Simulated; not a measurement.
MgS:
```yaml
crystal:
  lattice:
    - [0.00000, 2.60258, 2.60258]
    - [2.60258, 0.00000, 2.60258]
    - [2.60258, 2.60258, 0.00000]
  atoms:
    - { symbol: Mg, position: [0.00000, 0.00000, 0.00000] }
    - { symbol: S, position: [0.50000, 0.50000, 0.50000] }
```

Relaxed with r²SCAN.

**Question.** Give charges and volumes of the independent atoms from Bader basins, r²SCAN in a plane-wave PAW code.

**Answer.** 

| atom | Bader charge (e) | Bader volume (Å³) |
|---|---|---|
| Mg1 | +1.71 | 5.6 |
| S2 | -1.71 | 29.6 |

Space group Fm-3m (rock salt). The cell was relaxed with r²SCAN under the symmetry of its start; phonons on a q-mesh show no instability.

Potentials: the earlier of the program's two PAW sets. The files were generated under PBE; for other functionals the program regenerates the frozen cores, and for LDA and PBEsol the local potential too.
